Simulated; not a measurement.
**Stress against strain in ScPd**

```
CELL_PARAMETERS angstrom
3.28300 0.00000 0.00000
0.00000 3.28300 0.00000
0.00000 0.00000 3.28300
ATOMIC_POSITIONS crystal
Sc 0.50000 0.50000 0.50000
Pd 0.00000 0.00000 0.00000
```

Atoms are numbered in the order listed.

The cell is COD entry 1523179, as deposited and not checked against the literature; nothing was relaxed.

Spin polarisation is left out, and whether a magnetic state lies lower isn't shown here.

Computed with DFT, PBEsol, all-electron LAPW, scalar-relativistic.

Numerical set-up: a Γ-centred 12×12×12 k mesh, Fermi–Dirac smearing of 0.05 eV, basis error target 0.25 meV/atom, no spin polarisation.

The strain is applied along the Cartesian axes of the cell as listed (the other components stay zero). Fractional coordinates are held (clamped ions).

σ is the change of stress from the unstrained cell, whose pressure is -1.67 GPa (positive in compression); in σ tension is positive, so slopes are stress–strain coefficients at that pressure. In a metal the k mesh adds noise.

Only quantities that a quadratic follows smoothly over the whole series are listed; rougher ones are left out.

```tsv
εxx = εyy	σzz (GPa)	σxx (GPa)
-0.0200	-4.21	-5.61
0.0000	0.00	0.00
0.0100	1.79	2.45
0.0200	3.45	4.65
```

(1) Fit the series and read off the stiffness at zero strain.

(2) One run, at εxx = εyy = -0.0100, is withheld. Predict its row.

## Answers

(1) Least-squares fits y = p0 + p1 x + p2 x² to the rows give σzz (GPa): p1 = 191, p2 = -920; σxx (GPa): p1 = 257, p2 = -1200. So 2 C12 = 191 GPa and C11 + C12 = 257 GPa.

(2) The fits give -2.02, -2.68; the run gave -1.98, -2.69.

Time and hardware: 5 timed runs behind this (inputs of 2 atoms) took 19 to 73 s of wall time each (median 70 s), on one thread of Intel Xeon 6975P-C (Granite Rapids) or Intel Xeon Platinum 8375C (Ice Lake). Launch command: `dft run input.yaml --threads 1 --pin off --max-ram 3072MiB --backend cpu --events-out ev --progress --plain --runs-dir out`. The hosts were shared, and the program was a development build.
